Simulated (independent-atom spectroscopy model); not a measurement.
## X-ray reflectivity of NiO / LiF / SrTiO₃

Simulated: specular X-ray reflectivity by Parratt recursion with Névot-Croce roughness and Henke factors; no beam divergence or background; θ is the grazing angle of incidence, not 2θ. Photon energy 10000 eV; layers from the top.

```
 layer  density (g/cm³)  thickness (nm)  roughness of its top (nm)
   NiO             6.22            2.13                        0.5
   LiF             2.27            39.8                       0.71
SrTiO₃             5.12       substrate                       0.15
```

(θ (°), log₁₀ R): (0.070, -0.02), (0.090, -0.03), (0.110, -0.03), (0.130, -0.04), (0.150, -0.06), (0.170, -0.09), (0.190, -0.07), (0.210, -0.15), (0.230, -0.09), (0.250, -0.23), (0.270, -1.66), (0.290, -0.79), (0.310, -0.96), (0.330, -2.03), (0.350, -1.51), (0.370, -1.21), (0.390, -1.49), (0.410, -2.29), (0.430, -1.71), (0.450, -1.52), (0.470, -1.81), (0.490, -2.41), (0.510, -1.96), (0.530, -1.78), (0.550, -2.03), (0.570, -2.57), (0.590, -2.23), (0.610, -2.03), (0.630, -2.21), (0.650, -2.72), (0.670, -2.52), (0.690, -2.26), (0.710, -2.38), (0.730, -2.86), (0.750, -2.83), (0.770, -2.51), (0.790, -2.56), (0.810, -2.99), (0.830, -3.17), (0.850, -2.77), (0.870, -2.74), (0.890, -3.10), (0.910, -3.51), (0.930, -3.07), (0.950, -2.94), (0.970, -3.22), (0.990, -3.82), (1.010, -3.40), (1.030, -3.16), (1.050, -3.35), (1.070, -4.02), (1.090, -3.78), (1.110, -3.40), (1.130, -3.49), (1.150, -4.13), (1.170, -4.25), (1.190, -3.67), (1.210, -3.66), (1.230, -4.19), (1.250, -4.86)

The reflectivity stays below one half from 0.27° on. Away from its ends the grid shows 13 minima deeper than 0.02 in log₁₀ R, and log₁₀ R is -4.9 at 1.25°.
